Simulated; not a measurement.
**GdRuSi**

Method: r²SCAN, scalar-relativistic; collinear spin; PAW, 500 eV, Γ-centred 8×8×4 mesh, 0.05 eV Gaussian smearing; PAW files: the program's generated set soft_2.

```
CELL_PARAMETERS angstrom
4.18741 0.00000 0.00000
0.00000 4.18741 0.00000
0.00000 0.00000 6.71526
ATOMIC_POSITIONS crystal
Gd 0.50000 0.00000 0.67771
Gd 0.00000 0.50000 0.32229
Si 0.50000 0.00000 0.17867
Si 0.00000 0.50000 0.82133
Ru 0.00000 0.00000 0.00000
Ru 0.50000 0.50000 0.00000
```

The chain of runs began from a cell as deposited in COD, expanded in volume.

Magnetic state: ferromagnetic, site spin moments Gd 7.22 μB.

The cell has space group P4/nmm (read at 0.01 Å). In it the stress is -0.01, -0.01, -0.04, 0.00, 0.00, 0.00 GPa and the largest force component 0.003 eV/Å. Each change below starts from this cell, without further relaxation. Stress is in GPa, positive in compression, in the order xx, yy, zz, yz, xz, xy; energies are counted from the cell above and are free energies with the smearing's entropy, which match forces and stress in a metal.

What happens when atom 2 (Gd) is moved by 0.02 Å along z?

The energy changes by 1.5 meV per cell, and the force on it along the shift is -0.150 eV/Å (−F/u = 7.49 eV/Å²). Stress: -0.21, -0.21, -0.30, 0.00, 0.00, 0.00.
| atom | Fx (eV/Å) | Fy | Fz |
| --- | --- | --- | --- |
| Gd1 | 0.000 | 0.000 | 0.041 |
| Gd2 | 0.000 | 0.000 | -0.150 |
| Si3 | 0.000 | 0.000 | 0.001 |
| Si4 | 0.000 | 0.000 | 0.033 |
| Ru5 | 0.000 | 0.000 | 0.037 |
| Ru6 | 0.000 | 0.000 | 0.037 |
In a harmonic crystal the energy would rise by −½F·u = ½ × 7.49 × 0.02² eV = 1.5 meV, which matches.

What stress follows from an engineering strain of 2 % in zz, atoms carried along?

-1.82, -1.82, -3.50, 0.00, 0.00, 0.00 GPa; the energy changes by 27.0 meV per cell.
```tsv
atom	Fx (eV/Å)	Fy	Fz
Gd1	0.000	0.000	0.186
Gd2	0.000	0.000	-0.186
Si3	0.000	0.000	-0.276
Si4	0.000	0.000	0.276
Ru5	0.000	0.000	0.000
Ru6	0.000	0.000	0.000
```
The change of the stress over the strain gives a clamped-atom stiffness of about 173 GPa for this component, a secant value that lies under the elastic constant in tension and over it in compression, by several per cent for each per cent of strain.
In a harmonic crystal the energy would rise by V(½Cε² − σ₀ε), with σ₀ the stress of the unstrained cell, = 26.0 meV, close to the run's value; the rest has the sign of the anharmonic part, which a secant stiffness overstates.

All atoms and the cell are disturbed at random:
```
CELL_PARAMETERS angstrom
4.20582 0.04140 0.03908
0.04140 4.20525 -0.04802
0.06267 -0.07701 6.77543
ATOMIC_POSITIONS crystal
Gd 0.50679 0.01364 0.68397
Gd 0.01128 0.47914 0.31589
Si 0.50212 0.00457 0.17975
Si 0.00369 0.49673 0.82755
Ru 0.99383 0.98624 0.00015
Ru 0.48230 0.51968 0.99270
```
Give the energy change, the stress and the forces.

287.0 meV per cell; stress 0.43, -0.11, 0.15, 3.05, -0.89, -2.36 GPa.
| atom | Fx (eV/Å) | Fy | Fz |
| --- | --- | --- | --- |
| Gd1 | 0.009 | -0.251 | -0.367 |
| Gd2 | -0.401 | 0.455 | 0.298 |
| Si3 | -0.234 | 0.225 | -0.112 |
| Si4 | -0.663 | -0.397 | -0.611 |
| Ru5 | 0.028 | 1.533 | 0.125 |
| Ru6 | 1.260 | -1.564 | 0.667 |

Without a U the 4f levels of Gd lie too near the Fermi level, so their share of the states there, and what hangs on it, is overstated. Spin–orbit coupling, which matters for such heavy elements, is left out. The run wasn't fully tested for a lower electronic state. Site moments are of spin, integrated over atomic spheres.

Run times: 4 timed runs behind this (inputs of 6 atoms) took 19 s to 1.9 min of wall time each, on 4 threads of Intel Xeon 6975P-C (Granite Rapids). Launch command: `dft run input.yaml --threads 4 --pin off --max-ram 8192MiB --backend cpu --events-out ev --progress --plain --runs-dir out`. The hosts were shared with other jobs. The program was a development build.
